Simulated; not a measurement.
Tl₂Pb and its competing phases

Method: DFT PBE, scalar-relativistic, plane waves, PAW. All cells share a 420 eV cutoff and Γ-centred k meshes spaced at most about 0.3 Å⁻¹ (about 0.25 or finer for metals, 2π included). No spin polarisation.

Formation energies are uncorrected and refer to the elements' standard structures at the same level.

Temperature and zero-point effects are left out. Spin–orbit coupling, which can matter for Pb and Tl, is left out.

The competitors are the elements and 1 reference phase of this chemical system (from databases or known types: TlPb), relaxed at the same level; other known phases may be missing.

The candidate was reached from: Mg2Ge type (Fm-3m).

```
CELL_PARAMETERS angstrom
0.00000 3.79467 3.79467
3.79467 0.00000 3.79467
3.79467 3.79467 0.00000
ATOMIC_POSITIONS crystal
Tl 0.25000 0.25000 0.25000
Tl 0.75000 0.75000 0.75000
Pb 0.00000 0.00000 0.00000
```

Question: Into what would it decompose?

Answer: Its formation energy is 0.115 eV/atom. The lowest competing mixture at this composition is this:

| phase | space group | source | share of atoms | ΔE_f (eV/atom) |
| --- | --- | --- | --- | --- |
| Tl | - | element | 0.6667 | -0.0014 |
| Pb | - | element | 0.3333 | -0.0066 |

The lowest database cells of Tl (-0.0014) and Pb (-0.0066) lie slightly below the reference, hence the non-zero entries.

The mixture lies at -0.003 eV/atom, and the candidate lies 118 meV/atom above it. The candidate matches no cell in the subsets of the Crystallography Open Database and the Materials Project at hand. It is metastable at best. Whether it is a true minimum wasn't tested by phonons. It has the fluorite type.
